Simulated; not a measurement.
TiPbO3:
```yaml
crystal:
  lattice:
    - [3.96647, 0.00000, 0.00000]
    - [0.00000, 3.96647, 0.00000]
    - [0.00000, 0.00000, 3.96647]
  atoms:
    - { symbol: Pb, position: [0.00000, 0.00000, 0.00000] }
    - { symbol: Ti, position: [0.50000, 0.50000, 0.50000] }
    - { symbol: O, position: [0.00000, 0.50000, 0.50000] }
    - { symbol: O, position: [0.50000, 0.00000, 0.50000] }
    - { symbol: O, position: [0.50000, 0.50000, 0.00000] }
```

PBE in a plane-wave PAW code gives a gap of 1.66 eV without spin–orbit coupling, maximum at X, minimum at Γ.

Question: What happens when spin–orbit coupling is switched on?

Answer: The gap drops by 0.04 eV, to 1.62 eV; maximum at X, minimum at Γ.

Question: Give the electron effective mass with spin–orbit coupling, band 1 of 2 at the edge.

Answer: 1.4 along [100], 0.93 along [110], 0.73 along [111] (mₑ).

Question: Give the electron effective mass with spin–orbit coupling, band 2 of 2 at the edge.

Answer: 0.47 along [100], 0.56 along [110], 0.67 along [111] (mₑ).

Question: Give the hole effective mass with spin–orbit coupling.

Answer: 0.23, 0.76, 0.76 mₑ (principal values).

Space group Pm-3m (cubic perovskite). This is a known high-temperature phase of the composition, computed here at zero pressure and temperature. The PBE relaxation kept the symmetry of its start. At this level the phase is dynamically unstable (imaginary phonons). The run is not spin-polarised.

Potentials: the later of the program's two PAW sets.
